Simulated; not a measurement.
**Question.** Each is relaxed and computed with r²SCAN (plane waves, PAW). Which is the only one with a gap?
A) NbCoAs, Pnma (Nb on 4c, Co on 4c, As on 4c)
B) NbSiAs, P4/nmm (Nb on 2c, Si on 2a, As on 2c)
C) CaAs4Rh6, P-6m2 (Pearson symbol hP11)
D) NdAs, rock salt

**Answer.** D, NdAs, rock salt. NdAs: gap 0.43 eV (indirect); NbSiAs: metal; NbCoAs: metal; CaAs4Rh6: metal. Caveat: open 4f shells can settle in a state that is not the lowest. Spin orders computed, not proven ground states: NdAs, rock salt antiferromagnetic. Standing as an ambient phase not checked: NdAs, rock salt; NbSiAs, P4/nmm (Nb on 2c, Si on 2a, As on 2c); NbCoAs, Pnma (Nb on 4c, Co on 4c, As on 4c); CaAs4Rh6, P-6m2 (Pearson symbol hP11). All cells were relaxed under the symmetry of their starts (and spin orders); stability against distortions was not tested throughout. Cells of antiferromagnets are given as chemical subcells. Rows with no word on spin ran without spin polarisation. No Hubbard U is applied. Spin–orbit coupling is left out wherever it is not named.

Potentials: the later of the program's two PAW sets.
